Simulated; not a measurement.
A starting guess for LaSb:

```xyz
2
Lattice="0.0000 3.2450 3.2450 3.2450 0.0000 3.2450 3.2450 3.2450 0.0000" Properties=species:S:1:pos:R:3 pbc="T T T"
La     0.0000     0.0000     0.0000
Sb     3.2450     3.2450     3.2450
```

Problem. What pressure does plane-wave PAW r²SCAN find here?

Solution. 2.0 GPa.

Problem. Cell and atoms are relaxed under the start's symmetry. What changes?

Solution. The volume grows by 3.4 % and the energy changes by -7 meV/atom; space group Fm-3m. Structure at the end of this first relaxation, on a coarse k-mesh:
```xyz
2
Lattice="0.0000 3.2812 3.2812 3.2812 0.0000 3.2812 3.2812 3.2812 0.0000" Properties=species:S:1:pos:R:3 pbc="T T T"
La     0.0000     0.0000     0.0000
Sb     3.2812     3.2812     3.2812
```

The workflow started from an entry of the Crystallography Open Database (COD). Its standing as an ambient phase is unchecked. Symmetry was held in the r²SCAN relaxation; whether a distortion lowers the energy is not shown. Spin–orbit coupling is left out wherever it is not named.

Potentials: the later of the program's two PAW sets.
